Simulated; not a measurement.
A run. Input:

Input:
```yaml
crystal:
  lattice:
    - [-1.9010741096, 1.9010741096, 5.0104292438]
    - [1.9010741096, -1.9010741096, 5.0104292438]
    - [1.9010741096, 1.9010741096, -5.0104292438]
  atoms:
    - { symbol: Sc, position: [0.0, 0.0, 0.0] }
    - { symbol: Si, position: [0.6135550854, 0.6135550854, 0.0] }
    - { symbol: Si, position: [0.3864449146, 0.3864449146, 0.0] }
    - { symbol: Cu, position: [0.25, 0.75, 0.5] }
    - { symbol: Cu, position: [0.75, 0.25, 0.5] }
kpoints:
  mp_grid: { grid: [15, 15, 15] }
  band_path:
    path:
      - [[0.0, 0.0, 0.0], [0.0, 0.0, 0.5], [0.25, 0.25, 0.25], [0.0, 0.5, 0.0], [0.0, 0.0, 0.0], [0.5, 0.5, -0.5], [0.2859905295, 0.7140094705, -0.2859905295]]  # Γ-X-P-N-Γ-M-S
      - [[-0.2859905295, 0.2859905295, 0.2859905295], [0.0, 0.0, 0.0]]  # S_0-Γ
      - [[0.0, 0.0, 0.5], [-0.071981059, 0.071981059, 0.5]]  # X-R
      - [[0.5, 0.5, -0.071981059], [0.5, 0.5, -0.5]]  # G-M
    npoints: 12
hamiltonian:
  xc: r2scan
  pseudopotentials: { kind: paw }
scf:
  n_extra_bands: 10
  convergence: { dr2_threshold: 0.0000000001 }
  occupations: { method: gaussian, width: 0.05 }
checkpoint: { write: metal.run }
output:
  forces: true
  stress: true
  eigenvalues: true
  cutoff_correction: 700 eV
  dos:
    e_range: [-15.0, 12.0]
    de: 0.05
    nscf_kmesh: { grid: [23, 23, 23] }
    projected: { site_lists: { cell: [Cu, Sc, Si] } }
```

Output (shortened):

```
basis.fft_grid_basis auto: the FFT boxes are laid along the combinations [[1, 0, 1], [0, 1, 1], [0, 0, 1]] of the cell's own vectors, 3.802, 3.802 and 5.686 Å …
Pseudopotential: Sc, paw, valence charge 11
Pseudopotential: Si, paw, valence charge 4
Pseudopotential: Cu, paw, valence charge 19
Functional definition: r2SCAN
Crystal: 5 atoms, lattice volume = 72.432 Å³
Basis set: ecut = 500 eV, 1815 PW (Γ), FFT grids on a1+a3, a2+a3, a3, exchange–correlation on 120×120×180 points (64 copies of the dense FFT grid, shifted against one another)
Bands: 39, of which v1, the nominal top of the filled ones, is band 29 counted from 1 (28 counted from 0)
Symmetry: 16 space group operations
Space group: I4/mmm (ITA 139), of the structure as read, at distance tolerance 4.2e-5 Å
k-points: 288 of 3375
SCF iter   1: F=—  HF=-16683.900049 eV  |F-HF|=—  |Δ(HF+E_count)|=         —  Δρ=3.30e-2  dr2=7.59e-1  dr2_τ=2.04e-2  ethr=1.77e-3  ⟨swp⟩=5.8  Hψ=44309  notcnv=0  defer=56
preconditioner: auto → Kerker (q_TF=auto, 2.621 Å⁻¹)
SCF iter   2: F=—  HF=-16683.916644 eV  |F-HF|=—  |Δ(HF+E_count)|=   1.66e-2  Δρ=2.17e-2  dr2=1.65e-1  dr2_τ=4.79e-3  ethr=1.33e-3  ⟨swp⟩=2.0  Hψ=19393  notcnv=0  defer=1034
SCF iter   3: F=—  HF=-16683.860364 eV  |F-HF|=—  |Δ(HF+E_count)|=   5.63e-2  Δρ=7.88e-3  dr2=6.96e-2  dr2_τ=2.22e-4  ethr=2.90e-4  ⟨swp⟩=2.1  Hψ=18574  notcnv=0  defer=1034
SCF iter   4: F=—  HF=-16683.851275 eV  |F-HF|=—  |Δ(HF+E_count)|=   9.09e-3  Δρ=1.74e-3  dr2=3.54e-3  dr2_τ=1.16e-4  ethr=1.22e-4  ⟨swp⟩=2.0  Hψ=15261  notcnv=0  defer=1037
SCF iter   5: F=—  HF=-16683.852350 eV  |F-HF|=—  |Δ(HF+E_count)|=   1.08e-3  Δρ=8.21e-4  dr2=1.12e-3  dr2_τ=4.80e-6  ethr=6.21e-6  ⟨swp⟩=2.0  Hψ=16057  notcnv=0  defer=1037
SCF iter   6: F=—  HF=-16683.852422 eV  |F-HF|=—  |Δ(HF+E_count)|=   7.20e-5  Δρ=3.00e-4  dr2=7.49e-5  dr2_τ=9.87e-6  ethr=1.97e-6  ⟨swp⟩=2.1  Hψ=14423  notcnv=0  defer=1037
SCF iter   7: F=—  HF=-16683.852433 eV  |F-HF|=—  |Δ(HF+E_count)|=   1.10e-5  Δρ=2.20e-4  dr2=4.17e-5  dr2_τ=3.74e-7  ethr=1.31e-7  ⟨swp⟩=2.0  Hψ=16043  notcnv=0  defer=1037
SCF iter   8: F=—  HF=-16683.852437 eV  |F-HF|=—  |Δ(HF+E_count)|=   4.54e-6  Δρ=6.60e-5  dr2=5.30e-6  dr2_τ=2.76e-8  ethr=7.31e-8  ⟨swp⟩=1.5  Hψ=10426  notcnv=0  defer=1037
SCF iter  13: F=-16683.852435 eV  HF=-16683.852435 eV  |F-HF|=7.28e-12  |Δ(HF+E_count)|=  2.55e-11  Δρ=1.12e-7  dr2=7.59e-12  dr2_τ=1.72e-13  ethr=1.00e-12  ⟨swp⟩=8.9  Hψ=45154  notcnv=0
SCF 1 converged in 13 iterations: F = -16683.852435 eV  dr2 = 7.59e-12
NSCF: frozen V_eff on 112 k-points
NSCF: frozen V_eff on 936 k-points
SCF converged after 13 iterations
Free energy (F): -16683.852435 eV
Harris-Foulkes:  -16683.852435 eV  (|F-HF|=7.28e-12)
Internal energy: -16683.850698 eV  (E = F + TS)
E sigma→0 (E₀):  -16683.851567 eV
Entropy (-TS):   -0.001738 eV (-0.348 meV/atom)
Estimated correction to a cutoff of 700 eV: -0.006299 eV
Fermi energy:    13.132824 eV
--- Per-component energies (eV) ---
  E_band       = -1033.863145
  E_kinetic    = 946.369207
  E_local      = -11853.420521  (includes V_loc(G=0)·N_el)
  E_nonlocal   = 912.708043
  E_hartree    = 5261.175739
  E_xc         = -376.137023
  E_vxc        = -499.063937  (∫ρ·V_xc dr)
  E_paw        = -5351.750217  (= ΣΔE_a)
  E_vpaw       = -1094.920867  (= ΣTr[D̂ρ^β])
  E_aug_tail   = 0.000333  (compensation charges beyond the density's cutoff)
  E_vtau       = 32.112907  (kinetic-family band-sum trace: ∫τ·v_τ [+ j·A + Jᵃ·Aᵃ] dr)
  E_ewald      = -6221.802686
  E_core_change = -0.993574  (= ΣΔE_core)
  E_smearing   = -0.001738  (= −TS)
  E_closure    =  0.000000  (closes the sum)
  Σ components = -16683.852435   (vs F -16683.852435, Δ=0.00e0)
  [band-id]    e_kinetic+e_local+e_nonlocal+2·e_hartree+e_vxc+e_vpaw+e_augmentation_tail+e_vtau = -1033.863356   (vs E_band -1033.863145, Δ=-2.10e-4)
--- Forces (eV/Å), atoms counted from 1 ---
  atom   1  Sc     0.00000000     0.00000000     0.00000000
  atom   2  Si     0.00000000     0.00000000     0.00094060
  atom   3  Si     0.00000000     0.00000000    -0.00094060
  atom   4  Cu     0.00000000     0.00000000     0.00000000
  atom   5  Cu     0.00000000     0.00000000     0.00000000
  max |Σ_I F_I| component: 2.08e-17 eV/Å
--- Stress (GPa, compression-positive) ---
        0.000755       0.000000       0.000000
        0.000000       0.000755       0.000000
        0.000000       0.000000      -0.002721
  P = ⅓ Tr σ = -0.0004 GPa (-0.004 kbar)
--- Band table (eV; the first three rows and the last of 288) ---
  k-point 0: bands = ["-104.4245", "-104.4201", "-60.2454", "-60.2397", "-60.2397", "-60.2397", "-60.2100", "-60.2100", "-38.8627", "-16.5430", "-16.4775", "-16.4775", "0.7344", "5.3792", "6.0903", "8.1120", "8.1120", "8.2553", "8.5598", "9.3059", "9.3059", …
  k-point 1: bands = ["-104.4244", "-104.4202", "-60.2453", "-60.2399", "-60.2398", "-60.2383", "-60.2115", "-60.2099", "-38.8624", "-16.5424", "-16.4800", "-16.4795", "0.8205", "5.3795", "6.1636", "8.0350", "8.1318", "8.2971", "8.5585", "9.2526", "9.3620", …
  k-point 2: bands = ["-104.4241", "-104.4204", "-60.2450", "-60.2402", "-60.2402", "-60.2344", "-60.2155", "-60.2096", "-38.8617", "-16.5409", "-16.4867", "-16.4853", "1.0712", "5.3841", "6.3652", "7.8589", "8.1896", "8.3797", "8.5650", "9.0442", "9.3521", …
  k-point 287: bands = ["-104.4245", "-104.4201", "-60.2454", "-60.2398", "-60.2394", "-60.2394", "-60.2104", "-60.2104", "-38.8625", "-16.5449", "-16.4801", "-16.4773", "2.1113", "2.3173", "7.2717", "8.1641", "8.1746", "8.2892", "8.5026", "9.0043", "9.1864", …
```

Cost: about 7 core-minutes (a rough figure) on shared cores.

The first step of the workflow began from a Materials Project structure, measured or hypothetical; the Crystallography Open Database copy checked does not list it. Whether it is the stable phase at ambient conditions was not checked. The cell was relaxed with r²SCAN under the symmetry of its start; whether a distortion lowers the energy is not shown. The run is not spin-polarised.

Potentials: the later of the program's two PAW sets.

The program is a plane-wave DFT code.
